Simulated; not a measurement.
Given:

WO3:
```
CELL_PARAMETERS angstrom
      3.79637     0.00000     0.00000
      0.00000     3.79637     0.00000
      0.00000     0.00000     3.79637
ATOMIC_POSITIONS crystal
  W  0.00000 0.00000 0.00000
  O  0.50000 0.00000 0.00000
  O  0.00000 0.00000 0.50000
  O  0.00000 0.50000 0.00000
```

This is the r²SCAN-relaxed structure.

### Question
All from plane-wave PAW r²SCAN, unless another level is named. Estimate the formation energy from the elements (no fitted shifts).

### Answer
-2.24 eV/atom.

### Question
Predict the band gap.

### Answer
0.94 eV (indirect).

### Question
Predict the electron effective mass, band 1 of 3 at the edge.

### Answer
19 along [100], 0.39 along [110], 0.30 along [111] (mₑ).

### Question
Predict the conduction-band minimum.

### Answer
at Γ.

### Question
Give the weight of the valence-edge state by species (Voronoi cells).

### Answer
O 99 %.

Space group Pm-3m (ReO3 type). A made-up cell: these elements were put on the sites of a structure type; the Crystallography Open Database copy checked does not list it. COD files the formula under space group No. 2, 14, 62, 129, 130, 191, so this cell is another polymorph or a model. Its standing as an ambient phase is unchecked. The cell was relaxed with r²SCAN under the symmetry of its start; whether a distortion lowers the energy is not shown. No spin polarisation was allowed. No Hubbard U is applied. The references are the lowest solids computed at this level, not always the standard phases (solids in place of the gases). Scalar-relativistic: spin–orbit coupling is off unless named, which matters more the heavier the elements.

Potentials: the later of the program's two PAW sets.
